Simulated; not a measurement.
**Two-dimensional BiCuP₂S₆, first-principles data**

BiCuP2S6:
```
CELL_PARAMETERS angstrom
      6.26031     0.00000     0.00000
     -3.13015     5.42159     0.00000
      0.00000     0.00000    33.00000
ATOMIC_POSITIONS crystal
  P  0.00000 0.00000 0.53290
  S  0.99114 0.30682 0.55228
  S  0.31568 0.00886 0.55228
  S  0.69318 0.68432 0.55228
  Cu 0.33333 0.66667 0.54142
  Bi 0.66667 0.33333 0.49167
  P  0.00000 0.00000 0.46454
  S  0.03924 0.71181 0.44772
  S  0.67257 0.96076 0.44772
  S  0.28819 0.32743 0.44772
```
The layer is periodic in x and y and isolated along z.

Method: r²SCAN+D4 (plane waves, PAW). Lattice and atoms are relaxed at this level; other levels are named.

**Structure**

```json
{
  "In-plane lattice": "a = 6.260 Å",
  "distance_between_the_outermost_nuclei": "3.45 Å"
}
```

**Electronic structure**

```json
{
 "band_gap": "2.35 eV (indirect)",
 "valence_band_maximum": "off the standard path, at k = (-0.021, 0.260, 0.000)",
 "conduction_band_minimum": "at K",
 "Ionisation potential (Kohn–Sham)": "6.04 from the upper, 6.32 eV from the lower vacuum level",
 "Electron affinity (Kohn–Sham)": "3.70 from the upper, 3.98 eV from the lower vacuum level",
 "Electron effective mass, in the valley at K": "0.60 mₑ",
 "Hole effective mass, in the valley off the standard path, at k = (-0.021, 0.260, 0.000)": "3.6 along x, 0.79 along y (mₑ)",
 "Electron effective mass with spin–orbit coupling, in the valley at K": "1.0 mₑ",
 "Hole effective mass with spin–orbit coupling, in the valley off the standard path, at k = (-0.026, 0.260, 0.000)": "3.7 along x, 0.75 along y (mₑ)",
 "step_of_the_vacuum_level_across_the_layer": "0.28 eV",
 "Gap with spin–orbit coupling": "1.74 eV",
 "HSE06 gap on the r²SCAN+D4 cell": "2.93 eV"
}
```

**Charges**

```json
{
  "bader_charges": "P +1.12 to +1.46, S -0.78 to -0.73, Cu +0.55, Bi +1.39 e"
}
```

Space group P3 (polar CuInP2S6-type). The layer was typed in or built on a layer type; whether it exists free-standing was not checked. Symmetry was held in the r²SCAN+D4 relaxation; its stability against distortions is not shown here. No spin polarisation was allowed. Scalar-relativistic: spin–orbit coupling is off unless named, which matters more the heavier the elements.

Potentials: the later of the program's two PAW sets.
